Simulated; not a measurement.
## How the vibrations of TiAgHg2 change with volume

Theory: DFT LDA, scalar-relativistic, plane waves, PAW. Settings: 420 eV plane-wave cutoff, Γ-centred 10×10×10 mesh, Fermi-Dirac smearing of 0.15 eV. No spin polarisation. Phonons by linear response, acoustic sum rule imposed.

Relaxed structure:
```xyz
4
Lattice="4.6849 0.0000 0.0000 0.0000 4.6849 0.0000 0.0000 0.0000 3.2667" Properties=species:S:1:pos:R:3 pbc="T T T"
Ti    2.3424    2.3424    0.0000
Ag    0.0000    0.0000    0.0000
Hg    0.0000    2.3424    1.6333
Hg    2.3424    0.0000    1.6333
```

In a metal, frequencies depend on the k mesh and the smearing, soft modes most. Spin–orbit coupling is left out, which can shift energies with elements as heavy as these.

Cells at 0.98 and 1.02 times the equilibrium volume were relaxed in shape and atoms as far as symmetry leaves them free; γ = −d ln ν / d ln V, modes matched by rank.

Question: Give the optical frequencies at Γ (cm⁻¹) at the three volumes and the mode Grüneisen parameters.

Answer:
```
0.98 V    V  1.02 V     γ  degeneracy
    71   67      63  2.87           1
   113  107     102  2.37           1
   144  136     128  2.82           2
   156  148     140  2.68           1
   202  192     182  2.64           2
```

Question: What pressures hold the two strained cells, and what bulk modulus follows?

Answer: 2.57 GPa at 0.98 V and -2.26 GPa at 1.02 V, so B = −dP/d ln V ≈ 121 GPa.

Wall-clock times, where recorded: LDA fixed-volume relaxation (2 runs, 4 atoms), 77 s each; LDA cell relaxation (4 atoms), 2.6 min; LDA phonon run (3 runs), 9.2 to 9.4 min each. They ran on one thread of Arm Neoverse V1. Launch command: `dft run input.yaml --threads 1 --pin off --max-ram 3072MiB --backend cpu --events-out ev --progress --plain --runs-dir out`. This isn't a like-for-like benchmark. The hosts were shared with other jobs. The program was a development build.
